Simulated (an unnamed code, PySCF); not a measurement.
A molecule has these computed properties:

```
Quantity                                                                                                                                                               Value
------------------------------------------------------------------------------------------------------------------------------------------------------------  --------------
atomisation energy (CCSD(T)/CBS(def2-TZVPP,def2-QZVPP) + [CCSDT(Q) - CCSD(T)]/def2-TZVPP, the unnamed code; electronic, to ground-state atoms. No spin-orbit coupling)  130.4 kcal/mol
mean static polarisability (r2SCAN/def2-TZVPD, PySCF; gas phase, geometry PBE-D3(BJ)/def2-TZVP)                                                                   70.2 bohr³
highest occupied level (PBE/def2-TZVPD, PySCF; gas phase, geometry PBE-D3(BJ)/def2-TZVP)                                                                            -5.60 eV
mean static polarisability (PBE/def2-TZVPD, PySCF; gas phase, geometry B3LYP-D3(BJ)/def2-TZVP)                                                                    72.3 bohr³
highest occupied level (r2SCAN/def2-TZVPD, PySCF; gas phase, geometry PBE-D3(BJ)/def2-TZVP)                                                                         -5.84 eV
highest occupied level (PBE/def2-TZVPD, PySCF; gas phase, geometry B3LYP-D3(BJ)/def2-TZVP)                                                                          -5.60 eV
orbital gap (ωB97X/def2-TZVPD, PySCF; gas phase, geometry B3LYP-D3(BJ)/def2-TZVP)                                                                                    8.12 eV
mean static polarisability (ωB97X/def2-TZVPD, PySCF; gas phase, geometry B3LYP-D3(BJ)/def2-TZVP)                                                                  69.4 bohr³
orbital gap (r2SCAN/def2-TZVPD, PySCF; gas phase, geometry PBE-D3(BJ)/def2-TZVP)                                                                                     2.25 eV
```

### Question
To which candidate do these values belong?
(A) H3ClSn (SMILES [Cl][SnH3])
(B) ClPb+ (SMILES [Cl][Pb+])
(C) Cl2Te (SMILES Cl[Te]Cl)
(D) F3Te (SMILES F[Te](F)F, multiplicity 2)

### Answer
C, Cl2Te (SMILES Cl[Te]Cl). The others differ: ClPb+ (SMILES [Cl][Pb+]) has highest occupied level -13.72 eV (r2SCAN/def2-TZVPD, PySCF; gas phase, geometry PBE0-D3(BJ)/def2-TZVP) and orbital gap 4.38 eV (r2SCAN/def2-TZVPD, PySCF; gas phase, geometry PBE0-D3(BJ)/def2-TZVP); F3Te (SMILES F[Te](F)F, multiplicity 2) has mean static polarisability 41.1 bohr³ (r2SCAN/def2-TZVPD, PySCF; gas phase, geometry B3LYP-D3(BJ)/def2-SVP) and mean static polarisability 43.1 bohr³ (PBE/def2-TZVPD, PySCF; gas phase, geometry B3LYP-D3(BJ)/def2-SVP); H3ClSn (SMILES [Cl][SnH3]) has orbital gap 11.85 eV (ωB97X/def2-TZVPD, PySCF) and mean static polarisability 55.8 bohr³ (ωB97X/def2-TZVPD, PySCF).

The unnamed code is a program for electronic structure.
